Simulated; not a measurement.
Polymorphs of Ga, each relaxed with plane-wave PAW LDA:

A: α-Ga (Cmce)
a = 4.425 Å, b = 7.492 Å, c = 4.433 Å, α = 90.00°, β = 90.00°, γ = 90.00°

```tsv
atom	site	symmetry	x	y	z
Ga	8f	m..	0.0000	0.3441	0.4153
```

B: P2_1/m
a = 2.7008 Å, b = 3.2599 Å, c = 4.1518 Å, α = 90.00°, β = 108.85°, γ = 90.00°

```tsv
atom	site	symmetry	x	y	z
Ga	2e	m	0.8618	0.2500	0.2328
```

C: body-centred tetragonal (I4/mmm)
a = 2.773 Å, b = 2.773 Å, c = 4.449 Å, α = 90.00°, β = 90.00°, γ = 90.00°

```
atom  site  symmetry       x       y       z
----  ----  --------  ------  ------  ------
Ga      2a     4/mmm  0.0000  0.0000  0.0000
```

Q: Order them by energy per atom at 0 K (lowest first) at the level LDA.

A: A (+0 meV/atom), B (+23 meV/atom), C (+45 meV/atom)

Not the usual ambient phase: B; C. All cells were relaxed under the symmetry of their starts (and spin orders); stability against distortions was not tested throughout. Spin–orbit coupling is left out wherever it is not named.

Energies hold the estimated change up to a 700 eV cutoff; steps of a few meV lie near the error of the meshes.

Potentials: the earlier of the program's two PAW sets. The files were generated under PBE; for other functionals the program regenerates the frozen cores, and for LDA and PBEsol the local potential too.
